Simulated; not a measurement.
TlI:
```yaml
crystal:
  lattice:
    - [4.06288, 0.00000, 0.00000]
    - [0.00000, 4.06288, 0.00000]
    - [0.00000, 0.00000, 4.06288]
  atoms:
    - { symbol: Tl, position: [0.00000, 0.00000, 0.00000] }
    - { symbol: I, position: [0.50000, 0.50000, 0.50000] }
```

Tensor components refer to the Cartesian frame of this cell.

Task: Give the high-frequency dielectric tensor and the Born effective charge tensors of the independent atoms from DFPT, plane-wave PAW LDA.

Result: 
ε∞:
```
8.30  0.00  0.00
0.00  8.30  0.00
0.00  0.00  8.30
```
Z* of atom 1 (Tl), rows: field, columns: displacement, in e:
```
2.36  0.00  0.00
0.00  2.36  0.00
0.00  0.00  2.36
```
Z* of atom 2 (I), rows: field, columns: displacement, in e:
```
-2.36   0.00   0.00
 0.00  -2.36   0.00
 0.00   0.00  -2.36
```

Space group Pm-3m (CsCl type). The first step of the workflow began from a Materials Project structure, measured or hypothetical; the Crystallography Open Database files this formula in space group No. 221, but the cells were not matched. Whether it is the stable phase at ambient conditions was not checked. Symmetry was held in the LDA relaxation; its stability against distortions is not shown here. Scalar-relativistic: spin–orbit coupling is off unless named, which matters more the heavier the elements.

Potentials: the later of the program's two PAW sets.
